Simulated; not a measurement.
## LaGa3Cu

Method: PBE, scalar-relativistic; no spin polarisation; PAW, 420 eV, 10×10×10 k-mesh, Gaussian smearing of 0.05 eV. The datasets are the program's generated set soft_2.

```
La Ga Cu
1.0
    -2.15971    2.15971    5.23889
     2.15971   -2.15971    5.23889
     2.15971    2.15971   -5.23889
La Ga Cu
1 3 1
Direct
  0.14164 0.14164 0.00000
  0.89208 0.39208 0.50000
  0.39208 0.89208 0.50000
  0.73815 0.73815 0.00000
  0.50696 0.50696 0.00000
```

The chain of runs began from a measured cell (COD), expanded in volume.

The run above is the reference. The same cell was run again with other input settings; several of them aren't fit for production, so the rows show the settings' effect and aren't properties of the material.

```tsv
keys changed	outcome	ΔE (meV/atom)	P (GPa)	gap on the mesh (eV)	cell moment (μB)	largest force component (eV/Å)	SCF iterations	rough core-seconds	new warnings
none (reference)	converged	0.0	0.0	metal	–	0.006	–	–	–
scf.n_extra_bands: 16; hamiltonian.xc: "pbe" → "revpbe"	converged	–	1.7	metal	–	0.031	8	40	–
scf.initial_density.chi_scale: 0.0; accuracy: "low"; kpoints.mp_grid.shift: [0.5, 0.5, 0.5]	converged	-0.3	0.0	metal	–	0.013	10	60	–
scf.occupations.width: 0.05 → null; scf.occupations.method: "gaussian" → "tetrahedron_uncorrected"; hamiltonian.hubbard: {"sites": [{"species": "Cu", "l": "d", "u_eff": 2.0}], "double_counting": "amf"}	converged	–	0.0	metal	–	0.062	17	90	band table not solved further; filled band counts differ across k points
scf.initial_density.chi_scale: 0.1; scf.occupations.method: "gaussian" → "cold"; scf.occupations.width: 0.05 → 0.025	converged	0.0	0.0	metal	–	0.006	19	70	–
scf.eigensolver.kind: "davidson"; basis.precision: "f64"; scf.mixing.algorithm: "anderson"; scf.mixing.beta: 0.5	converged	0.0	0.0	metal	–	0.006	9	70	–
```

These changes also left energy (to 0.1 meV/atom), pressure, gap, moment and forces as in the reference: scf.eigensolver.kind: "davidson" | basis.ecutrho_ratio: 4 → 9.

ΔE is the energy with the smearing extrapolated to zero. It is left out where the change alters the Hamiltonian or the spin treatment. The varied runs start from atomic densities (corrected by the program's trained start where that serves), with the default search for lower states unless a row changes it.

(1) What happens with these changes: crystal.symmetry: {"detect": false}; kpoints.mp_grid.shift: [0.5, 0.5, 0.5]?

Answer:

(1) outcome converged, ΔE (meV/atom) -0.3, P (GPa) 0.0, gap on the mesh (eV) metal, largest force component (eV/Å) 0.013, SCF iterations 8, rough core-seconds 170.

Changing scf.eigensolver.kind only steers the path to self-consistency, so the energy stays within 0.5 meV/atom.

1 further run (cut off, refused for memory, with changed atoms or starts, or in doubt) is left out.

Of the reference: No spin–orbit coupling, a notable omission for heavy elements.

Hardware for the timed runs behind this: 4 threads of Arm Neoverse V2. The hosts were shared with other jobs. The program was a development build.
